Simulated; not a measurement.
With the unnamed program at the PBE level (PAW), MgO in the tetragonal phase (P4_2/mnm; Mg on 4g, O on 4f) relaxes to a = 5.565 Å, c = 3.293 Å. Its formation energy from the elements is -2.58 eV/atom, with no fitted shifts.

It is gapped at this level: 3.38 eV (smallest direct gap 3.39 eV). The valence maximum lies on the M–Γ line, 84 % of the way from M and the conduction minimum at Γ. The electron mass is 0.35 mₑ (isotropic).

The bulk modulus is 103 GPa.

The start of the workflow was typed in or built on a structure type; neither database checked (COD, Materials Project) lists it. It is not the phase usual at ambient conditions (space group No. 225). The cell was relaxed with PBE under the symmetry of its start; whether a distortion lowers the energy is not shown. The references are the lowest solids computed at this level, not always the standard phases (solids in place of the gases).

Potentials: the later of the program's two PAW sets.
